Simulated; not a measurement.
Problem. Zr2Si in space group I4/mcm (No. 140; Zr on 8h, Si on 4a) is relaxed with DFT-PBE with PAW potentials. What lattice parameters of the conventional cell result?

Solution. a = 6.624 Å, c = 5.315 Å.

Problem. Give the free coordinates with the occupied sites.

Solution. In one choice of origin and axes:

| atom | site | symmetry | x | y | z |
|---|---|---|---|---|---|
| Zr | 8h | m.2m | 0.1581 | 0.3419 | 0.0000 |
| Si | 4a | 422 | 0.0000 | 0.0000 | 0.2500 |

Problem. Is it a metal or does it have a gap at this level?

Solution. No gap at this level.

The workflow started from a Materials Project entry (that database holds measured and hypothetical structures alike); the Crystallography Open Database files this formula in space group No. 140, but the cells were not matched. Its standing as an ambient phase is unchecked. The cell was relaxed with PBE under the symmetry of its start; its stability against distortions is not shown here. The run is not spin-polarised. Scalar-relativistic: spin–orbit coupling is off unless named, which matters more the heavier the elements.

Potentials: the later of the program's two PAW sets.
